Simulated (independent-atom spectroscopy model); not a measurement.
# Simulated characterisation of YbCu₄Ag

Density 9.955 g/cm³ (from a DFT-relaxed cell); formula mass 535 g/mol; mass fractions Yb 32.3 %, Cu 47.5 %, Ag 20.2 %.

**Electron mean free paths.** Calculated: TPP-2M for λ, Dirac partial waves of free atoms for elastic scattering, and the effective attenuation length L = λ(1 − 0.738 ω), ω being the single-scattering albedo. The TPP-2M gap parameter is set to 0, which shortens the paths if the solid is an insulator. Both formulas are extrapolated above 2 keV.

TPP-2M valence count per formula unit: 63; free-electron plasmon energy 31.2 eV.

```
energy (eV)  inelastic λ (nm)  elastic (nm)  transport (nm)  albedo  attenuation length (nm)
        125             0.440         0.338           0.904   0.327                    0.334
        300             0.658         0.471            1.22   0.350                    0.488
        500             0.908         0.604            1.77   0.339                    0.681
       1400              1.91          1.01            5.35   0.263                     1.54
       1790              2.31          1.15            7.30   0.241                     1.90
       3000              3.48          1.53            14.6   0.193                     2.99
       5000              5.27          2.06            30.3   0.148                     4.70
       8000              7.79          2.77            61.4   0.113                     7.14
```

**Photoelectron survey.** Simulated survey. Each area is atoms × Dirac-Hartree-Slater cross section × dipole angular factor (unpolarised light) × TPP-2M mean free path, with flat transmission and tabulated elemental binding energies, so there are no chemical shifts. The TPP-2M gap parameter is set to 0, which shortens the paths if the solid is an insulator. Listed are full shells bound by more than 14 eV, with kinetic energy above 150 eV and area above 1 % of the strongest (a doublet is listed only if both partners pass the cuts on binding and kinetic energy, and then whole if its stronger partner passes 1 %); Auger lines and the 2s levels of N, O and F are left out, and shallow levels are bands in real solids.

Conditions: photon energy 1486.7 eV, 60° between source and analyser.

| binding energy (eV) | assignment | relative intensity |
| --- | --- | --- |
| 24.1 | Yb 5p3/2 | 1.8 |
| 30.3 | Yb 5p1/2 | 0.87 |
| 58.3 | Ag 4p3/2 | 4.1 |
| 63.7 | Ag 4p1/2 | 2.1 |
| 75.1 | Cu 3p3/2 | 19.5 |
| 77.3 | Cu 3p1/2 | 10.1 |
| 97.0 | Ag 4s | 2.0 |
| 122.5 | Cu 3s | 11.5 |
| 182.4 | Yb 4d5/2 | 22.4 |
| 191.2 | Yb 4d3/2 | 15.5 |
| 339.7 | Yb 4p3/2 | 11.9 |
| 368.3 | Ag 3d5/2 | 25.8 |
| 374.0 | Ag 3d3/2 | 17.8 |
| 388.7 | Yb 4p1/2 | 5.0 |
| 480.5 | Yb 4s | 4.1 |
| 573.0 | Ag 3p3/2 | 17.7 |
| 603.8 | Ag 3p1/2 | 8.6 |
| 719.0 | Ag 3s | 5.9 |
| 932.7 | Cu 2p3/2 | 100.0 |
| 952.3 | Cu 2p1/2 | 50.3 |
| 1096.7 | Cu 2s | 27.6 |

**Photon attenuation.** Mixture-rule values, computed from tabulated elemental coefficients (Elam et al. 2002): photoabsorption, coherent and incoherent scattering.

```
hν (keV)  μ/ρ (cm²/g)  half-value layer (mm)  photo (%)  coherent (%)  incoherent (%)
       5        391.7                0.00178       98.8           1.2             0.0
   8.048        113.5                0.00614       97.2           2.8             0.0
    14.5        89.47                0.00778       98.0           1.9             0.1
      30        18.83                 0.0370       96.0           3.5             0.6
    37.7        10.20                 0.0683       94.3           4.5             1.1
      40        8.699                 0.0800       93.8           4.9             1.3
   59.54        2.997                  0.232       88.5           7.5             4.0
     100        1.769                  0.394       88.1           5.3             6.6
     102        1.683                  0.414       87.7           5.4             6.9
     300       0.1778                   3.92       42.1           7.0            50.9
```
